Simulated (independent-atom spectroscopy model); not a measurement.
Simulated: angle-resolved photoelectron peak ratio of a uniform film on a substrate, with effective attenuation lengths from TPP-2M inelastic mean free paths (nominal band gaps) corrected for elastic scattering by the single-scattering albedo, Dirac-Hartree-Slater cross sections, magic-angle geometry in the dipole approximation. Angles are from the surface normal. Film CdTe (5.35 g/cm³) on SiO₂ (2.2 g/cm³), photon energy 1486.7 eV, peaks Te 3d5/2 (film) and O 1s (substrate).

Attenuation lengths: 1.59 nm for the film peak in the film, 1.65 nm for the substrate peak in the film and 2.59 nm in the substrate.

Problem. The model is R = R∞·[1 − exp(−d/(L_f cos θ))]/exp(−d/(L_s cos θ)), with L_f and L_s the lengths of the film and substrate peaks in the film, and R∞ = 1.137 the ratio of the two bulk signals. How thick is the film?

| emission angle (°) | film/substrate ratio |
| --- | --- |
| 0 | 0.535 |
| 10 | 0.544 |
| 20 | 0.576 |
| 30 | 0.636 |
| 40 | 0.741 |
| 45 | 0.820 |
| 50 | 0.928 |
| 55 | 1.08 |

Solution. d = 0.62 nm. At normal emission 1 − exp(−d/L_f) = 0.323 and exp(−d/L_s) = 0.686, which gives R ≈ 0.535.
